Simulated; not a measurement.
Input:

Input:
```yaml
crystal:
  lattice:
    - [4.4709179015, 0.0, 0.0]
    - [0.0, 4.4709179015, 0.0]
    - [0.0, 0.0, 7.5000711579]
  atoms:
    - { symbol: Na, position: [0.0, 0.5, 0.3426139033] }
    - { symbol: Na, position: [0.5, 0.0, 0.6573860967] }
    - { symbol: Zn, position: [0.5, 0.5, 0.0] }
    - { symbol: Zn, position: [0.0, 0.0, 0.0] }
    - { symbol: Sb, position: [0.5, 0.0, 0.2231524333] }
    - { symbol: Sb, position: [0.0, 0.5, 0.7768475667] }
kpoints:
  mp_grid: { grid: [7, 7, 4] }
  band_path:
    path:
      - [[0.0, 0.0, 0.0], [0.0, 0.5, 0.0], [0.5, 0.5, 0.0], [0.0, 0.0, 0.0], [0.0, 0.0, 0.5], [0.0, 0.5, 0.5], [0.5, 0.5, 0.5], [0.0, 0.0, 0.5]]  # Γ-X-M-Γ-Z-R-A-Z
      - [[0.0, 0.5, 0.0], [0.0, 0.5, 0.5]]  # X-R
      - [[0.5, 0.5, 0.0], [0.5, 0.5, 0.5]]  # M-A
    npoints: 8
basis: { xc_grid: 2 }
hamiltonian:
  xc: pbe
  pseudopotentials: { kind: paw }
magnetization: { noncollinear: true, spin_orbit: true }
scf:
  n_extra_bands: 12
  convergence: { dr2_threshold: 0.0000000001 }
  occupations: { method: gaussian, width: 0.05 }
output: { eigenvalues: true }
```

Output (shortened):

```
Pseudopotential: Na, paw_fr, valence charge 9
Pseudopotential: Zn, paw_fr, valence charge 12
Pseudopotential: Sb, paw_fr, valence charge 15
Functional definition: PBE
non-collinear run that drives no moment, with spin-orbit …
Crystal: 6 atoms, lattice volume = 149.920 Å³
Basis set: ecut = 420 eV, 2969 PW (Γ), exchange–correlation on 60×60×108 points (8 copies of the dense FFT grid, shifted against one another)
Bands: 84, of which v1, the nominal top of the filled ones, is band 72 counted from 1 (71 counted from 0)
Symmetry: 16 space group operations + 16 with time reversal
k-points: 30 of 196
Projection manifold: j_resolved (fully-relativistic pseudo-atomic orbitals)
SCF iter   1: F=—  HF=-22587.882217 eV  |F-HF|=—  |Δ(HF+E_count)|=         —  Δρ=3.66e-2  dr2=3.93e0  dr2_m=0.00e0 (ungated)  ethr=3.10e-3  |M|=0.00e0 ∫|m|=0.00e0 μB  |m|>n=0.0e0 m-floor=0.0e0 τ_xc=0.0e0  β_m=0.30  ⟨swp⟩=9.3  Hψ=7086  notcnv=0  defer=4
preconditioner: auto → Kerker (q_TF=auto, 2.414 Å⁻¹)
spin=Noncollinear: Kerker preconditioning applied to the charge; magnetization (m_x, m_y, m_z) channels mix plain (no charge-response kernel on spin).
SCF iter   2: F=—  HF=-22587.365796 eV  |F-HF|=—  |Δ(HF+E_count)|=   5.16e-1  Δρ=2.58e-2  dr2=2.31e0  dr2_m=0.00e0 (ungated)  ethr=3.10e-3  |M|=0.00e0 ∫|m|=0.00e0 μB  |m|>n=0.0e0 m-floor=0.0e0 τ_xc=0.0e0  β_m=0.59  ⟨swp⟩=2.0  Hψ=1550  notcnv=0  defer=150
SCF iter   3: F=—  HF=-22586.853656 eV  |F-HF|=—  |Δ(HF+E_count)|=   5.12e-1  Δρ=9.38e-3  dr2=4.22e-1  dr2_m=0.00e0 (ungated)  ethr=3.10e-3  |M|=0.00e0 ∫|m|=0.00e0 μB  |m|>n=0.0e0 m-floor=0.0e0 τ_xc=0.0e0  β_m=0.56  ⟨swp⟩=3.5  Hψ=2348  notcnv=0  defer=150
SCF iter   4: F=—  HF=-22586.758072 eV  |F-HF|=—  |Δ(HF+E_count)|=   9.56e-2  Δρ=4.53e-3  dr2=6.97e-2  dr2_m=0.00e0 (ungated)  ethr=5.87e-4  |M|=0.00e0 ∫|m|=0.00e0 μB  |m|>n=0.0e0 m-floor=0.0e0 τ_xc=0.0e0  β_m=0.60  ⟨swp⟩=2.9  Hψ=2064  notcnv=0  defer=174
SCF iter   5: F=—  HF=-22586.742557 eV  |F-HF|=—  |Δ(HF+E_count)|=   1.55e-2  Δρ=1.92e-3  dr2=1.14e-2  dr2_m=0.00e0 (ungated)  ethr=9.69e-5  |M|=0.00e0 ∫|m|=0.00e0 μB  |m|>n=0.0e0 m-floor=0.0e0 τ_xc=0.0e0  β_m=0.80  ⟨swp⟩=2.0  Hψ=1785  notcnv=0  defer=178
SCF iter   6: F=—  HF=-22586.741223 eV  |F-HF|=—  |Δ(HF+E_count)|=   1.33e-3  Δρ=5.51e-4  dr2=1.21e-3  dr2_m=0.00e0 (ungated)  ethr=1.58e-5  |M|=0.00e0 ∫|m|=0.00e0 μB  |m|>n=0.0e0 m-floor=0.0e0 τ_xc=0.0e0  β_m=0.89  ⟨swp⟩=2.0  Hψ=1327  notcnv=0  defer=178
SCF iter   7: F=—  HF=-22586.741197 eV  |F-HF|=—  |Δ(HF+E_count)|=   2.54e-5  Δρ=3.05e-4  dr2=1.56e-4  dr2_m=0.00e0 (ungated)  ethr=1.68e-6  |M|=0.00e0 ∫|m|=0.00e0 μB  |m|>n=0.0e0 m-floor=0.0e0 τ_xc=0.0e0  β_m=0.95  ⟨swp⟩=2.0  Hψ=1653  notcnv=0  defer=178
SCF iter   8: F=—  HF=-22586.741244 eV  |F-HF|=—  |Δ(HF+E_count)|=   4.64e-5  Δρ=9.74e-5  dr2=2.31e-5  dr2_m=0.00e0 (ungated)  ethr=2.17e-7  |M|=0.00e0 ∫|m|=0.00e0 μB  |m|>n=0.0e0 m-floor=0.0e0 τ_xc=0.0e0  β_m=0.93  ⟨swp⟩=2.1  Hψ=1795  notcnv=0  defer=178
SCF iter  16: F=-22586.741256 eV  HF=-22586.741256 eV  |F-HF|=4.37e-11  |Δ(HF+E_count)|=  1.75e-10  Δρ=1.40e-7  dr2=9.87e-11  dr2_m=0.00e0 (ungated)  ethr=1.00e-12  |M|=0.00e0 ∫|m|=0.00e0 μB  |m|>n=0.0e0 m-floor=0.0e0 τ_xc=0.0e0  ⟨swp⟩=10.5  Hψ=4123  notcnv=0
SCF 1 converged in 16 iterations: F = -22586.741256 eV  dr2 = 9.87e-11
NSCF: frozen V_eff on 75 k-points
SCF converged after 16 iterations
Magnetization: |M| = 0.0000 μB,  M = (+0.0000, +0.0000, +0.0000) μB
Absolute magnetization: 0.0000 μB (∫|m|)
  site 0: m = (+0.0000, +0.0000, +0.0000) μB, |m| = 0.0000 μB  (R = 1.34 Å)
  site 1: m = (+0.0000, +0.0000, +0.0000) μB, |m| = 0.0000 μB  (R = 1.34 Å)
  site 2: m = (+0.0000, +0.0000, +0.0000) μB, |m| = 0.0000 μB  (R = 1.15 Å)
  site 3: m = (+0.0000, +0.0000, +0.0000) μB, |m| = 0.0000 μB  (R = 1.15 Å)
  site 4: m = (+0.0000, +0.0000, +0.0000) μB, |m| = 0.0000 μB  (R = 1.15 Å)
  site 5: m = (+0.0000, +0.0000, +0.0000) μB, |m| = 0.0000 μB  (R = 1.15 Å)
Free energy (F): -22586.741256 eV
Harris-Foulkes:  -22586.741256 eV  (|F-HF|=4.37e-11)
Internal energy: -22586.740068 eV  (E = F + TS)
E sigma→0 (E₀):  -22586.740662 eV
Entropy (-TS):   -0.001187 eV (-0.198 meV/atom)
Fermi energy:    7.162608 eV
--- Per-component energies (eV) ---
  E_band       = -781.009595
  E_kinetic    = 918.604204
  E_local      = -10240.728873  (includes V_loc(G=0)·N_el)
  E_nonlocal   = 2183.126573
  E_hartree    = 4310.205961
  E_xc         = -629.479754
  E_vxc        = -396.800669  (∫ρ·V_xc dr)
  E_paw        = -13339.708252  (= ΣΔE_a)
  E_vpaw       = -1865.622260  (= ΣTr[D̂ρ^β])
  E_aug_tail   = -0.000802  (compensation charges beyond the density's cutoff)
  E_ewald      = -5788.759125
  E_smearing   = -0.001187  (= −TS)
  E_closure    =  0.000000  (closes the sum)
  Σ components = -22586.741256   (vs F -22586.741256, Δ=0.00e0)
  [band-id]    e_kinetic+e_local+e_nonlocal+2·e_hartree+e_vxc+e_vpaw+e_augmentation_tail = -781.009905   (vs E_band -781.009595, Δ=-3.10e-4)
--- Band table (eV; the first three rows and the last of 30) ---
  k-point 0: bands = ["-45.6563", "-45.6563", "-45.6558", "-45.6558", "-22.0559", "-22.0559", "-22.0557", "-22.0557", "-22.0525", "-22.0525", "-22.0516", "-22.0516", "-20.8176", "-20.8176", "-20.8175", "-20.8175", "-20.8160", "-20.8160", "-20.8146", …
  k-point 1: bands = ["-45.6563", "-45.6563", "-45.6558", "-45.6558", "-22.0559", "-22.0559", "-22.0557", "-22.0557", "-22.0525", "-22.0525", "-22.0517", "-22.0517", "-20.8176", "-20.8176", "-20.8175", "-20.8175", "-20.8160", "-20.8160", "-20.8147", …
  k-point 2: bands = ["-45.6563", "-45.6563", "-45.6558", "-45.6558", "-22.0559", "-22.0559", "-22.0557", "-22.0557", "-22.0523", "-22.0523", "-22.0518", "-22.0518", "-20.8175", "-20.8175", "-20.8175", "-20.8175", "-20.8159", "-20.8159", "-20.8148", …
  k-point 29: bands = ["-45.6560", "-45.6560", "-45.6560", "-45.6560", "-22.0548", "-22.0548", "-22.0548", "-22.0548", "-22.0519", "-22.0519", "-22.0519", "-22.0519", "-20.8166", "-20.8166", "-20.8165", "-20.8165", "-20.8151", "-20.8151", "-20.8150", …
```

Cost: roughly 3 core-minutes on shared cores.

Space group P4/nmm. The first step of the workflow began from a Materials Project structure, measured or hypothetical; the Crystallography Open Database files this formula in space group No. 129, but the cells were not matched. Whether it is the stable phase at ambient conditions was not checked. The cell was relaxed with PBE under the symmetry of its start; of distortions, only those at the zone centre were tested.

Potentials: the later of the program's two PAW sets.

The program is a plane-wave DFT code.
